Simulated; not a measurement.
**From formation energies to a reaction energy: BaB12**

The calculation used DFT PBE, scalar-relativistic, plane waves, PAW. Settings: cutoff 420 eV, Γ-centred meshes spaced at most about 0.3 Å⁻¹, and about 0.25 Å⁻¹ or finer for metals (2π included), Gaussian smearing. No spin polarisation.

The zero of energy is the elements' standard structures at the same level; no fitted shifts are applied.

Temperature and zero-point effects are left out.

A trial structure of BaB12 (reached from: NdB12 type (Fm-3m); relaxed: space group Fm-3m (No. 225), a = 7.754 Å) has a formation energy of 0.100 eV/atom. It holds B–B bonds in all directions (shortest 1.82 Å). At its composition the lowest mixture among the elements and 1 reference phase computed alike (others may be missing) consists of these:

```tsv
phase	source	ΔE_f (eV/atom)
B (solid)	element	0.000
BaB6 (Pm-3m)	Materials Project	-0.432
```

Task: Write the balanced decomposition and find its energy per atom, per formula unit and per mole of formula units.

Result: Balancing Ba and B gives BaB12 → 6 B + BaB6. The left side holds 13 atoms, and the products take 6/13 (B) and 7/13 (BaB6) of them. The mixture therefore lies at 6/13 × (0.000) + 7/13 × (-0.432) = -0.233 eV/atom. The reaction energy is -0.233 − (0.100) = -0.333 eV/atom. Times 13 atoms that is -4.329 eV per BaB12, and times 96.485 it is -418 kJ per mole of BaB12. Decomposition is downhill, so the trial structure is unstable against this mixture.
